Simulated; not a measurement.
## Relaxation of CdRu2

All numbers below come from DFT PBE, scalar-relativistic, plane waves, PAW. (420 eV cutoff, 16×16×16 k-mesh, Gaussian smearing of 0.10 eV, no spin polarisation)

What was changed in Zr2Cd: Zr → Ru on all its sites, cell and atoms relaxed.

Input:

```yaml
crystal:
  lattice:
    - [0.0, 1.9998648394, 5.969950414]
    - [1.9998784067, 0.0, 5.969950414]
    - [1.9998784067, 1.9998648394, 0.0]
  atoms:
    - { symbol: Ru, position: [0.183884163, 0.183884163, 0.816115837] }
    - { symbol: Ru, position: [0.816115837, 0.816115837, 0.183884163] }
    - { symbol: Cd, position: [0.5, 0.5, 0.5] }
basis:
  ecutwfc: 420
kpoints:
  mp_grid: { grid: [16, 16, 16] }
hamiltonian:
  xc: pbe
scf:
  occupations: { method: gaussian, width: 0.1 }
output:
  forces: true
  stress: true
  eigenvalues: true
relax:
  adjacent_minimum: "off"
  f_tol: 0.01
  max_steps: 60
  cell: { stress_tol: 0.1 }
```

F is the free energy. Steps run on the plane waves of an earlier cell, but the last one, and at times one on the way, on a freshly chosen basis, so a repeated geometry can differ a little in energy.

Steps:

```csv
step,F − F(1) (eV),largest force component (eV/Å),V (Å³/atom),P (GPa)
1,0.0000,0.200,15.918,-0.08
2,-0.0004,0.148,15.762,0.85
3,-0.0023,0.006,15.873,-0.05
4,-0.0022,0.006,15.873,-0.05
```

Relaxed structure:

```cif
data_structure
_symmetry_space_group_name_H-M 'P 1'
_symmetry_Int_Tables_number 1
_cell_length_a 6.3110
_cell_length_b 6.3110
_cell_length_c 2.8201
_cell_angle_alpha 77.089
_cell_angle_beta 77.089
_cell_angle_gamma 25.821
_cell_volume 47.62
loop_
_atom_site_label
_atom_site_type_symbol
_atom_site_fract_x
_atom_site_fract_y
_atom_site_fract_z
_atom_site_occupancy
Ru1 Ru 0.18326 0.18326 0.81674 1
Ru2 Ru 0.81674 0.81674 0.18326 1
Cd1 Cd 0.50000 0.50000 0.50000 1
```

The structure is tetragonal, space group I4/mmm (No. 139). Conventional cell: a = 2.820 Å, b = 2.820 Å, c = 11.975 Å, α = 90.00°, β = 90.00°, γ = 90.00°. Ru (site symmetry 4mm) has 8 Ru at 2.56 to 2.82 Å as nearest neighbours. Cd (site symmetry 4/mmm) has 4 Cd at 2.82 Å and 8 Ru at 2.97 Å as nearest neighbours.

The run converged. The run took about 6 core-minutes.